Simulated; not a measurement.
**Is this ScSi8 stable against decomposition?**

Computed with an electronic-structure code, DFT PBE, scalar-relativistic, plane waves, PAW. Settings: cutoff 420 eV, Γ-centred meshes spaced at most about 0.3 Å⁻¹, and about 0.25 Å⁻¹ or finer for metals (2π included), Gaussian smearing. No spin polarisation.

Energies over the elements count from the elements' standard structures at the same level, with no fitted energy shifts.

Temperature and zero-point effects are left out.

The competitors are the elements and 3 reference phases of this chemical system (from databases or known types: Sc5Si3, ScSi, ScSi2), relaxed at the same level; other known phases may be missing.

The candidate was reached from: 4-, 6-connected net of one element, guests in its cages.

```cif
data_structure
_symmetry_space_group_name_H-M 'P6/mmm'
_symmetry_Int_Tables_number 191
_cell_length_a 7.2670
_cell_length_b 7.2670
_cell_length_c 3.4571
_cell_angle_alpha 90.000
_cell_angle_beta 90.000
_cell_angle_gamma 120.000
_cell_volume 158.10
loop_
_atom_site_label
_atom_site_type_symbol
_atom_site_symmetry_multiplicity
_atom_site_Wyckoff_symbol
_atom_site_fract_x
_atom_site_fract_y
_atom_site_fract_z
_atom_site_occupancy
Sc1 Sc 1 a 0.00000 0.00000 0.00000 1
Si1 Si 6 m 0.81060 0.18940 0.50000 1
Si2 Si 2 c 0.33333 0.66667 0.00000 1
```

The lowest competing mixture at this composition:

| phase | space group | source | share of atoms | ΔE_f (eV/atom) |
| --- | --- | --- | --- | --- |
| Si | - | element | 0.7778 | -0.0007 |
| ScSi | Cmcm (No. 63) | Materials Project | 0.2222 | -0.839 |

The lowest database cell of Si (-0.0007) lies slightly below the reference, hence the non-zero entry.

Task: What are the hull's energy here, the candidate's formation energy and its margin?

Result: The hull lies at -0.187 eV/atom, the weighted sum of the last column. The candidate has 0.173 eV/atom, which is 0.36 eV/atom above it. The candidate matches no cell in the subsets of the Crystallography Open Database and the Materials Project at hand. The margin is far too high for a likely synthesis. It holds Si–Si bonds in all directions (shortest 2.38 Å).
